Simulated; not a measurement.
TbGa2:
```xyz
3
Lattice="4.1864 0.0000 0.0000 -2.0932 3.6255 0.0000 0.0000 0.0000 4.1544" Properties=species:S:1:pos:R:3 pbc="T T T"
Ga     0.0000     2.4170     2.0772
Ga     2.0932     1.2085     2.0772
Tb     0.0000     0.0000     0.0000
```
Starting moments (μB, in the order of the atoms Ga Ga Tb): 0.0 0.0 6.0.

Relaxed with r²SCAN.

Problem. Which orbitals make up the states near the Fermi level at the r²SCAN level (PAW)?

Solution. Within 0.5 eV of the Fermi level: Tb 4f 69 %, Tb 5d 19 %, Ga 4p 11 %. Projections are on Löwdin-orthogonalised atomic valence shells; empty p or d shells of many metals are not among them.

Problem. Tabulate the density of states.

Solution. States/eV per cell of 3 atoms, in 0.25 eV bins, energy from the Fermi level.

| E (eV) | total | Tb 4f | Tb 5d | Ga 4p |
|---|---|---|---|---|
| -7.85 | 1.15 | 0.01 | 0.25 | 0.27 |
| -7.60 | 0.91 | 0.01 | 0.18 | 0.23 |
| -7.35 | 0.45 | 0.01 | 0.09 | 0.12 |
| -7.10 | 0.21 | 0.00 | 0.04 | 0.06 |
| -6.85 | 0.03 | 0.00 | 0.01 | 0.01 |
| -6.60 | 0.46 | 0.02 | 0.08 | 0.16 |
| -6.35 | 0.77 | 0.06 | 0.13 | 0.27 |
| -6.10 | 0.95 | 0.20 | 0.13 | 0.30 |
| -5.85 | 1.72 | 1.10 | 0.11 | 0.25 |
| -5.60 | 22.80 | 22.10 | 0.10 | 0.24 |
| -5.35 | 0.87 | 0.26 | 0.10 | 0.26 |
| -5.10 | 0.57 | 0.07 | 0.09 | 0.21 |
| -4.85 | 0.49 | 0.05 | 0.08 | 0.19 |
| -4.60 | 0.67 | 0.23 | 0.08 | 0.19 |
| -4.35 | 4.12 | 3.67 | 0.08 | 0.21 |
| -4.10 | 0.59 | 0.06 | 0.10 | 0.27 |
| -3.85 | 0.67 | 0.02 | 0.12 | 0.36 |
| -3.60 | 0.67 | 0.01 | 0.12 | 0.39 |
| -3.35 | 0.69 | 0.01 | 0.12 | 0.42 |
| -3.10 | 0.93 | 0.01 | 0.15 | 0.60 |
| -2.85 | 1.29 | 0.01 | 0.21 | 0.87 |
| -2.60 | 1.43 | 0.01 | 0.27 | 0.96 |
| -2.35 | 1.35 | 0.02 | 0.30 | 0.88 |
| -2.10 | 1.44 | 0.02 | 0.33 | 0.95 |
| -1.85 | 1.59 | 0.03 | 0.36 | 1.08 |
| -1.60 | 1.72 | 0.05 | 0.40 | 1.17 |
| -1.35 | 1.89 | 0.09 | 0.50 | 1.21 |
| -1.10 | 2.48 | 0.47 | 0.68 | 1.24 |
| -0.85 | 5.14 | 3.11 | 0.89 | 1.07 |
| -0.60 | 2.10 | 0.35 | 0.86 | 0.83 |
| -0.35 | 1.48 | 0.16 | 0.74 | 0.53 |
| -0.10 | 1.22 | 0.14 | 0.71 | 0.33 |
| 0.15 | 1.62 | 0.62 | 0.67 | 0.28 |
| 0.40 | 10.62 | 9.56 | 0.68 | 0.32 |
| 0.65 | 1.99 | 1.10 | 0.61 | 0.25 |
| 0.90 | 0.93 | 0.25 | 0.49 | 0.17 |
| 1.15 | 0.54 | 0.18 | 0.25 | 0.08 |
| 1.40 | 10.42 | 9.60 | 0.51 | 0.21 |
| 1.65 | 2.71 | 1.68 | 0.63 | 0.27 |
| 1.90 | 1.23 | 0.05 | 0.65 | 0.27 |
| 2.15 | 1.47 | 0.07 | 0.75 | 0.33 |
| 2.40 | 1.95 | 0.09 | 0.99 | 0.43 |
| 2.65 | 2.01 | 0.07 | 1.06 | 0.45 |
| 2.90 | 1.87 | 0.04 | 1.04 | 0.38 |
| 3.15 | 1.90 | 0.03 | 1.07 | 0.37 |
| 3.40 | 2.21 | 0.02 | 1.30 | 0.41 |
| 3.65 | 2.65 | 0.02 | 1.66 | 0.45 |
| 3.90 | 3.03 | 0.02 | 1.90 | 0.52 |
| 4.15 | 3.12 | 0.02 | 1.91 | 0.55 |
| 4.40 | 2.66 | 0.01 | 1.55 | 0.48 |
| 4.65 | 2.53 | 0.01 | 1.45 | 0.47 |

Space group P6/mmm. The workflow started from an entry of the Crystallography Open Database (COD). Its standing as an ambient phase is unchecked. The cell keeps a stress of up to 0.2 GPa. The cell was relaxed with r²SCAN under the symmetry of its start; whether a distortion lowers the energy is not shown. The final state is ferromagnetic, the only order run, not a proven ground state. The cell computed holds one magnetic atom, so no antiferromagnetic order was within reach. The 4f shell is in the valence, and the state reached may lie above the lowest one. Other orbital occupations within this spin state were not tried. No Hubbard U is applied. Spin–orbit coupling is left out wherever it is not named.

Potentials: the later of the program's two PAW sets.
